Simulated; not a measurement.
A distorted cell of Cu3N (ReO3 type, space group Pm-3m):

```xyz
4
Lattice="3.8269 0.0000 0.0000 0.0000 3.8269 0.0000 0.0000 0.0000 3.8269" Properties=species:S:1:pos:R:3 pbc="T T T"
N      0.0000     0.0000     0.0000
Cu     1.5714     0.0000     0.0000
Cu     0.0000     0.0000     1.9134
Cu     0.0000     1.9134     0.0000
```

These are PBE (plane waves to 420 eV, PAW, scalar-relativistic) values and carry that method's errors. k mesh 7×7×7 (Γ-centred), Fermi-Dirac smearing 0.05 eV. E stands for the smeared free energy. Compression counts positive. Cu3N is run without spin polarisation. Cu3N was relaxed with its symmetry unable to fall.

Predict the force on every atom, in eV/Å.


| atom | Fx | Fy | Fz |
|---|---|---|---|
| N1 | -9.291 | 0.000 | 0.000 |
| Cu2 | 10.468 | 0.000 | 0.000 |
| Cu3 | -0.588 | 0.000 | 0.000 |
| Cu4 | -0.588 | 0.000 | 0.000 |

What is the stress tensor (GPa)?


```
   33.7      0.0      0.0
    0.0      3.6      0.0
    0.0      0.0      3.6
```
The pressure, a third of the trace, is 13.6 GPa.

In it atom 2 sits (-0.342, 0.000, 0.000) Å away from its relaxed site. What is its energy relative to the relaxed cell?

1451 meV/cell.

(A displaced cell: forces are minus the slopes of the energy, force constants its curvatures, and phonons follow from these.)
